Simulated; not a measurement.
TaSnO:
```yaml
crystal:
  lattice:
    - [3.98638, 0.00000, 0.00000]
    - [0.00000, 3.98638, 0.00000]
    - [0.00000, 0.00000, 6.62368]
  atoms:
    - { symbol: Ta, position: [0.00000, 0.50000, 0.67434] }
    - { symbol: Ta, position: [0.50000, 0.00000, 0.32566] }
    - { symbol: Sn, position: [0.00000, 0.00000, 0.00000] }
    - { symbol: Sn, position: [0.50000, 0.50000, 0.00000] }
    - { symbol: O, position: [0.50000, 0.00000, 0.60593] }
    - { symbol: O, position: [0.00000, 0.50000, 0.39407] }
```

Relaxed with PBEsol. Special points in fractions of this cell's reciprocal vectors: Γ (0.000, 0.000, 0.000); X (0.000, 0.500, 0.000); M (0.500, 0.500, 0.000); Z (0.000, 0.000, 0.500); R (0.000, 0.500, 0.500); A (0.500, 0.500, 0.500).

Problem. List the band energies nearest the Fermi level at these points for the unnamed program at the PBEsol level (PAW).

Solution. In eV from the Fermi level; about four levels below and three above (degenerate sets whole), none deeper than 8.9 eV; points with the same levels are listed once.

```
k                          below                above
-  -----------------------------  -------------------
Γ        -2.51 -2.00 -1.71 -0.04       0.53 0.84 0.88
X        -1.05 -1.05 -0.38 -0.38  1.41 1.41 1.57 1.57
M        -4.87 -4.87 -1.02 -1.02  0.22 0.22 0.99 0.99
Z  -2.29 -2.29 -0.60 -0.20 -0.04       0.44 0.44 0.84
R        -0.33 -0.33 -0.05 -0.05  0.79 0.79 1.94 1.94
A        -2.53 -2.53 -0.17 -0.17  0.99 0.99 1.52 1.52
```

Space group P4/nmm. The start of the workflow was typed in or built on a structure type; neither database checked (COD, Materials Project) lists it. Whether it is the stable phase at ambient conditions was not checked. The cell was relaxed with PBEsol under the symmetry of its start; whether a distortion lowers the energy is not shown. No spin polarisation was allowed. Spin–orbit coupling is left out wherever it is not named.

Potentials: the earlier of the program's two PAW sets. The files were generated under PBE; for other functionals the program regenerates the frozen cores, and for LDA and PBEsol the local potential too.
